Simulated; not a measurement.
Task: Each is relaxed and computed with DFT-LDA with PAW potentials. Which is the only one with a gap?
A. Ti4P3, I-43d (P on 12a, Ti on 16c)
B. AlP, P6_3/mmc (Al on 2c, P on 2d)
C. Mo3P, I-42m (Mo on 8i, Mo on 8i, Mo on 8g, P on 8f)
D. InP, zinc blende

Result: D, InP, zinc blende. InP: gap 0.58 eV (direct); AlP: metal; Mo3P: metal; Ti4P3: metal. Constructed cells (a structure type filled with these elements, in neither database checked): AlP, P6_3/mmc (Al on 2c, P on 2d). Not the usual ambient phase: AlP, P6_3/mmc (Al on 2c, P on 2d). Standing as an ambient phase not checked: Mo3P, I-42m (Mo on 8i, Mo on 8i, Mo on 8g, P on 8f); Ti4P3, I-43d (P on 12a, Ti on 16c). Unstable at this level: AlP, P6_3/mmc (Al on 2c, P on 2d). All cells were relaxed under the symmetry of their starts (and spin orders); stability against distortions was not tested throughout. Rows with no word on spin ran without spin polarisation. Spin–orbit coupling is left out wherever it is not named.

Potentials: the later of the program's two PAW sets.
